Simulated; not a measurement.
According to PBE (plane waves, PAW), BaCu$_{2}$S$_{2}$ in the tetragonal phase (I4/mmm; Ba on 2a, Cu on 4d, S on 4e) relaxes to a = 3.913 Å, c = 12.640 Å. Ba has 8 nearest neighbours from 3.28 Å (cubic); Cu has 4 nearest neighbours from 2.41 Å (tetrahedral). Its formation energy from the elements is -0.94 eV/atom, with no fitted shifts.

The Kohn–Sham gap is 0.58 eV (direct). The valence maximum lies at Γ and the conduction minimum at Γ. Electrons at the band edge weigh 0.18, 0.18, 2.0 mₑ (principal values).

The bulk modulus is 66.0 GPa.

The workflow started from a Materials Project entry (that database holds measured and hypothetical structures alike); the Crystallography Open Database copy checked does not list it. COD files the formula under space group No. 33, 62, so this cell is another polymorph or a model. Whether it is the stable phase at ambient conditions was not checked. The cell was relaxed with PBE under the symmetry of its start; its stability against distortions is not shown here. The run is not spin-polarised. The references are the lowest solids computed at this level, not always the standard phases. Spin–orbit coupling is left out wherever it is not named.

Potentials: the later of the program's two PAW sets.
